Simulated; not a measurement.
Computed with DFT PBE, scalar-relativistic, plane waves, PAW. All cells share a 420 eV cutoff and Γ-centred k meshes spaced about 0.3 Å⁻¹ or finer (0.25 for metals, 2π included). No spin polarisation.

The zero of energy is the elements' standard structures at the same level; no fitted shifts are applied.

These are static total energies at zero pressure. The k mesh leaves some 4 meV/atom of noise in the energy of each metallic cell. No dispersion correction is applied, so the spacing and binding between layers, chains or molecules are poorly described (TiTe2As5 P-3m1, TiTe2 P-3m1). Spin–orbit coupling, which can matter for Te, is left out. The reference forms of As and Te are held partly by dispersion forces, which this level lacks.

The competitors are the elements and 15 reference phases of this chemical system (from databases or known types, among them Te3As2, TeAs, TeAs2, Ti2Te3, Ti3As, Ti3Te, Ti3Te4, Ti4As3), relaxed at the same level; other known phases may be missing.

Task: Find a crystal containing Ti, Te and As that lies within 0.1 eV/atom of the hull of database phases or under it, and is metallic.

Result: TiTe2As5, space group P-3m1 (No. 164), at -0.265 eV/atom against the elements, with no gap on its mesh. Around Ti lie 6 Te at 2.77–2.78 Å; Te on its first site has 3 Ti at 2.78 Å; Te on its second site has 3 Ti at 2.77 Å; As on its first site has 3 As at 2.53 Å; 4 more sites not described.

```cif
data_structure
_symmetry_space_group_name_H-M 'P-3m1'
_symmetry_Int_Tables_number 164
_cell_length_a 3.7408
_cell_length_b 3.7408
_cell_length_c 33.4333
_cell_angle_alpha 90.000
_cell_angle_beta 90.000
_cell_angle_gamma 120.000
_cell_volume 405.18
loop_
_atom_site_label
_atom_site_type_symbol
_atom_site_symmetry_multiplicity
_atom_site_Wyckoff_symbol
_atom_site_fract_x
_atom_site_fract_y
_atom_site_fract_z
_atom_site_occupancy
Ti1 Ti 2 d 0.33333 0.66667 0.28219 1
Te1 Te 2 c 0.00000 0.00000 0.23002 1
Te2 Te 2 d 0.66667 0.33333 0.33418 1
As1 As 2 c 0.00000 0.00000 0.57669 1
As2 As 2 d 0.66667 0.33333 0.53700 1
As3 As 2 c 0.00000 0.00000 0.90549 1
As4 As 2 d 0.33333 0.66667 0.86553 1
As5 As 2 d 0.33333 0.66667 0.01977 1
```

The lowest competing mixture:

| phase | space group | source | share of atoms | ΔE_f (eV/atom) |
| --- | --- | --- | --- | --- |
| As | - | element | 0.6250 | -0.0010 |
| TiTe2 | P-3m1 (No. 164) | Materials Project | 0.3750 | -0.702 |

The lowest database cell of As (-0.0010) lies slightly below the reference, hence the non-zero entry.

The candidate lies level with it within the noise. The candidate matches no cell in the subsets of the Crystallography Open Database and the Materials Project at hand. It holds As–As nets (shortest 2.53 Å). The answer needn't be unique; the calculation gave this one.
